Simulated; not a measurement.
Input file:

```yaml
crystal:
  lattice:
    - [-0.1360293876, 3.3030498182, 3.2694696167]
    - [3.1426402843, -0.0092000552, 3.1426402843]
    - [3.2694696167, 3.3030498182, -0.1360293876]
  atoms:
    - { symbol: Si, position: [0.0027521978, -0.0030477431, 0.0027521978] }
    - { symbol: Au, position: [0.2535013528, 0.2392131304, 0.2535013528] }
    - { symbol: Au, position: [0.7458266269, 0.7588773682, 0.7458266269] }
    - { symbol: Au, position: [0.4979198225, 0.5049572446, 0.4979198225] }
basis:
  ecutwfc: 420
kpoints:
  mp_grid: { grid: [10, 10, 10] }
hamiltonian:
  xc: pbe
scf:
  occupations: { method: gaussian, width: 0.1 }
output:
  forces: true
  stress: true
  eigenvalues: true
```

Launched with
```bash
dft run input.yaml --threads 1 --pin off --max-ram 1331MiB --backend cpu --events-out ev --progress --plain --runs-dir out
```

The calculation used DFT PBE, scalar-relativistic, plane waves, PAW.

Part of what the program printed, abridged:

```
Pseudopotentials: kind: paw
Pseudopotential: Si, paw, valence charge 4, recommended cutoff 420 eV (normal)
Pseudopotential: Au, paw, valence charge 19, recommended cutoff 420 eV (normal)
Functional definition: PBE
Crystal: 4 atoms, lattice volume = 70.798 Å³
Basis set: ecut = 420 eV, 1381 PW (Γ), exchange–correlation on 64×60×64 points (8 copies of the dense FFT grid, shifted against one another)
Bands: 37, of which v1, the nominal top of the filled ones, is band 31 counted from 1 (30 counted from 0)
Symmetry: 2 space group operations
Space group: Cm (ITA 8), of the structure as read, at distance tolerance 4.1e-5 Å
k-points: 282 of 1000 (time reversal used)
Initial density: superposition of atomic densities (neutral atoms: chi_scale 0, normalization atom), corrected by the library's trained network
Initial wavefunctions: pseudopotential atomic-orbital guess
Functional: x = pbe(κ = 0.804, μ = 0.21951497), c = pbe(β = 0.06672455)
SCF iter   1: F=—  HF=-40083.085298 eV  |F-HF|=—  |Δ(HF+E_count)|=         —  Δρ=2.45e-3  dr2=3.13e-3  ethr=1.77e-3  ⟨swp⟩=5.9  Hψ=37819  notcnv=0  defer=2
SCF iter   2: F=—  HF=-40083.087997 eV  |F-HF|=—  |Δ(HF+E_count)|=   2.70e-3  Δρ=1.38e-3  dr2=1.23e-3  ethr=5.14e-6  ⟨swp⟩=2.0  Hψ=17012  notcnv=0  defer=5
SCF iter   3: F=—  HF=-40083.088022 eV  |F-HF|=—  |Δ(HF+E_count)|=   2.47e-5  Δρ=3.58e-4  dr2=1.08e-4  ethr=2.01e-6  ⟨swp⟩=2.0  Hψ=15201  notcnv=0  defer=5
SCF iter   4: F=—  HF=-40083.087993 eV  |F-HF|=—  |Δ(HF+E_count)|=   2.83e-5  Δρ=9.79e-5  dr2=4.09e-6  ethr=1.77e-7  ⟨swp⟩=2.0  Hψ=15204  notcnv=0  defer=5
SCF iter   5: F=—  HF=-40083.087981 eV  |F-HF|=—  |Δ(HF+E_count)|=   1.19e-5  Δρ=1.85e-5  dr2=3.00e-7  ethr=6.70e-9  ⟨swp⟩=2.0  Hψ=17844  notcnv=0  defer=5
SCF iter   6: F=-40083.087981 eV  HF=-40083.087981 eV  |F-HF|=2.29e-8  |Δ(HF+E_count)|=   1.46e-8  Δρ=6.65e-6  dr2=4.31e-8  ethr=1.64e-10  ⟨swp⟩=7.6  Hψ=41532  notcnv=0
SCF 1 converged in 6 iterations: F = -40083.087981 eV  dr2 = 4.31e-8
SCF converged after 6 iterations
Free energy (F): -40083.087981 eV
Harris-Foulkes:  -40083.087981 eV  (|F-HF|=2.29e-8)
Internal energy: -40083.081312 eV  (E = F + TS)
E sigma→0 (E₀):  -40083.084647 eV
Entropy (-TS):   -0.006669 eV (-1.667 meV/atom)
Fermi energy:    17.080247 eV
--- Per-component energies (eV) ---
  E_band       = -792.462317
  E_kinetic    = 1851.062372
  E_local      = -6498.589716  (includes V_loc(G=0)·N_el)
  E_nonlocal   = 246.429783
  E_hartree    = 2783.030304
  E_xc         = -738.795127
  E_vxc        = -871.809516  (∫ρ·V_xc dr)
  E_paw        = -29631.279029  (= ΣΔE_a)
  E_vpaw       = -1085.625609  (= ΣTr[D̂ρ^β])
  E_aug_tail   = 0.004267  (compensation charges beyond the density's cutoff)
  E_ewald      = -8094.944166
  E_smearing   = -0.006669  (= −TS)
--- Forces (eV/Å), atoms counted from 1 ---
  atom   1  Si    -0.00745274     0.00071041    -0.00745274
  atom   2  Au     0.17449518    -0.59767459     0.17449518
  atom   3  Au    -0.03557176     0.50784298    -0.03557176
  atom   4  Au    -0.13146954     0.08910861    -0.13146954
--- Stress (GPa, compression-positive) ---
        0.290362      -0.506918       2.820153
       -0.506918       0.616491      -0.506918
        2.820153      -0.506918       0.290362
  P = ⅓ Tr σ = 0.3991 GPa (3.991 kbar)
--- Band table (eV; the first three rows and the last of 282) ---
  k-point 0: bands = ["-88.7712", "-88.7618", "-88.5453", "-40.2634", "-40.2389", "-40.2237", "-40.2132", "-40.1870", "-40.1688", "-40.0097", "-39.9895", "-39.9624", "6.1277", "10.7340", "10.8043", "10.9849", "11.0062", "11.0365", "11.5569", "11.8388", "12.0775", "13.6267", "13.6386", "13.9028", "13.9403", "13.9607", "13.9906", "14.0808", "15.1595", "18.5418", "18.8435", "18.9076", "19.7235", "20.6551", "21.1595", "21.6562", "23.3440"]
  k-point 1: bands = ["-88.7712", "-88.7618", "-88.5454", "-40.2644", "-40.2382", "-40.2237", "-40.2132", "-40.1871", "-40.1686", "-40.0095", "-39.9897", "-39.9624", "6.2349", "10.7111", "10.7845", "10.8835", "11.0688", "11.1097", "11.5890", "11.8460", "12.0744", "13.4350", "13.5226", "13.6957", "13.9289", "13.9909", "14.0789", "14.1022", "15.3118", "18.2274", "18.7966", "18.9242", "19.3804", "20.9352", "21.1465", "21.4934", "23.3257"]
  k-point 2: bands = ["-88.7712", "-88.7618", "-88.5454", "-40.2667", "-40.2366", "-40.2236", "-40.2128", "-40.1870", "-40.1687", "-40.0089", "-39.9904", "-39.9622", "6.5471", "10.5864", "10.7318", "10.7936", "11.2030", "11.2299", "11.7121", "11.8559", "11.9744", "13.0724", "13.2737", "13.3749", "13.9050", "13.9994", "14.0843", "14.1481", "15.6261", "17.2457", "18.6862", "18.9615", "19.3970", "20.8167", "21.1131", "21.3983", "23.6352"]
  k-point 281: bands = ["-88.7710", "-88.7617", "-88.5456", "-40.2613", "-40.2421", "-40.2327", "-40.2069", "-40.1821", "-40.1774", "-40.0138", "-39.9825", "-39.9588", "8.1562", "9.5435", "10.9802", "11.0027", "11.2054", "11.4726", "11.5162", "12.2156", "12.2856", "12.5091", "12.6798", "12.7244", "13.6516", "13.7780", "14.0323", "14.1115", "14.4605", "16.3096", "18.4905", "18.5442", "19.7421", "19.9477", "20.0516", "23.5081", "24.8845"]
```

The run converged.

Spin–orbit coupling is left out, which can shift energies with elements as heavy as these.

The PBE single point behind this (4 atoms in its input) took 34 s on one thread (processor not recorded). The program was a development build.
